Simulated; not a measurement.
ScAl$_{3}$:
Space group Pm-3m (No. 221); a = 4.0710 Å, b = 4.0710 Å, c = 4.0710 Å, α = 90.00°, β = 90.00°, γ = 90.00°

```csv
atom,site,symmetry,x,y,z
Sc,1a,m-3m,0.0000,0.0000,0.0000
Al,3c,4/mm.m,0.0000,0.5000,0.5000
```

Relaxed with PBEsol.

Q: Decompose the optical modes at the zone centre into irreducible representations, and say which are infrared and Raman allowed.

A: Point group m-3m: Γ_opt = 2T1u + T2u. Infrared: T1u. Raman: none.

Q: Assign frequencies (DFPT, the unnamed program at the PBEsol level (PAW)).

A: T1u 243, T2u 260, T1u 337 cm⁻¹.

Symmetry was held in the PBEsol relaxation. The run is not spin-polarised. As this level gives no gap, phonon frequencies hold no LO–TO term and depend on the k-mesh and smearing (Fermi–Dirac, 0.1 eV here).

Potentials: the earlier of the program's two PAW sets. The files were generated under PBE; for other functionals the program regenerates the frozen cores, and for LDA and PBEsol the local potential too.
